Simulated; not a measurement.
Stress against strain in Ag

```xyz
1
Lattice="0.0000 2.0431 2.0431 2.0431 0.0000 2.0431 2.0431 2.0431 0.0000" Properties=species:S:1:pos:R:3 pbc="T T T"
Ag    0.0000    0.0000    0.0000
```

The cell comes from COD entry 9008459, which wasn't checked; take it as a given geometry.

Theory: DFT, LDA, all-electron LAPW, scalar-relativistic.

Settings: a Γ-centred 15×15×15 k mesh, Fermi–Dirac smearing of 0.05 eV, basis error target 1 meV/atom, no spin polarisation.

The strain is applied along the Cartesian axes of the cell as listed (the other components stay zero). Fractional coordinates are held (clamped ions).

σ is the change of stress from the unstrained cell, whose pressure is -7.45 GPa (positive in compression); in σ tension is positive, so slopes are stress–strain coefficients at that pressure. In a metal the k mesh adds noise.

Only quantities that a quadratic follows smoothly over the whole series are listed; rougher ones are left out.

```tsv
εzz	σzz (GPa)	σxx (GPa)
-0.0300	-3.45	-3.15
-0.0200	-2.15	-2.05
0.0000	0.00	0.00
0.0100	0.98	0.87
0.0200	1.91	1.64
0.0300	2.84	2.31
```

Q: Fit the series and read off the stiffness at zero strain.

A: Least-squares fits y = p0 + p1 x + p2 x² to the rows give σzz (GPa): p1 = 104, p2 = -330; σxx (GPa): p1 = 91.4, p2 = -470. So C11 = 104 GPa and C12 = 91 GPa, which gives B = (C11 + 2 C12)/3 = 95 GPa.

Q: One run, at εzz = -0.0100, is withheld. Predict its row.

A: The fits give -1.07, -0.97; the run gave -1.03, -0.98.

Timing: 7 timed runs behind this took 12 to 20 s of wall time each (median 18 s), on one thread of Arm Neoverse V1 or Intel Xeon Platinum 8488C (Sapphire Rapids). Launch command: `dft run input.yaml --threads 1 --pin off --max-ram 3072MiB --backend cpu --events-out ev --progress --plain --runs-dir out`. The hosts were shared, so the times are rough. The program was a development build.
